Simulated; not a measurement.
# Data sheet: SnPt (DFT)

SnPt:
```cif
data_Pt3Sn3
_chemical_formula_sum 'Pt3 Sn3'
_space_group_name_H-M_alt 'P 1'
_space_group_IT_number 1
_cell_length_a 5.65449
_cell_length_b 5.65449
_cell_length_c 4.47359
_cell_angle_alpha 90.000
_cell_angle_beta 90.000
_cell_angle_gamma 120.000
loop_
_space_group_symop_operation_xyz
  'x, y, z'
loop_
_atom_site_label
_atom_site_type_symbol
_atom_site_fract_x
_atom_site_fract_y
_atom_site_fract_z
_atom_site_occupancy
Pt1 Pt 0.50000 0.00000 0.00000 1
Pt2 Pt 0.50000 0.50000 0.00000 1
Pt3 Pt 0.00000 0.50000 0.00000 1
Sn1 Sn 0.00000 0.00000 0.00000 1
Sn2 Sn 0.33333 0.66667 0.50000 1
Sn3 Sn 0.66667 0.33333 0.50000 1
```

Space group P6/mmm (No. 191); conventional cell a = b = 5.654 Å, c = 4.474 Å, α = β = 90.00°, γ = 120.00°.

Method: the unnamed program at the PBEsol level (PAW). Geometry: relaxed at this level of theory. Other levels are named where they apply.

Cell and energy:

* **Volume per atom**: 20.65 Å³
* **Density**: 12.62 g/cm³
* **Formation energy from the elements (no fitted shifts)**: -0.30 eV/atom

Electronic structure:

- Electronic character = metallic (no gap)
- Density of states at the Fermi level = 0.80 states/eV per atom (mean over ±0.08 eV)

Mechanics:

* **Bulk modulus (Birch–Murnaghan fit)**: 130 GPa
* **Pressure derivative B′**: 5.6

The cell is a constructed one: a structure type filled with these elements; neither database checked (COD, Materials Project) lists it. COD files the formula under space group No. 194. Its standing as an ambient phase is unchecked. The PBEsol relaxation kept the symmetry of its start; whether a distortion lowers the energy is not shown. The run is not spin-polarised. Axis ratios of metals converge slowly with the k-mesh, so a and c are less sure than the volume. The references are the lowest solids computed at this level, not always the standard phases. Spin–orbit coupling is left out wherever it is not named.

Potentials: the earlier of the program's two PAW sets. The files were generated under PBE; for other functionals the program regenerates the frozen cores, and for LDA and PBEsol the local potential too.
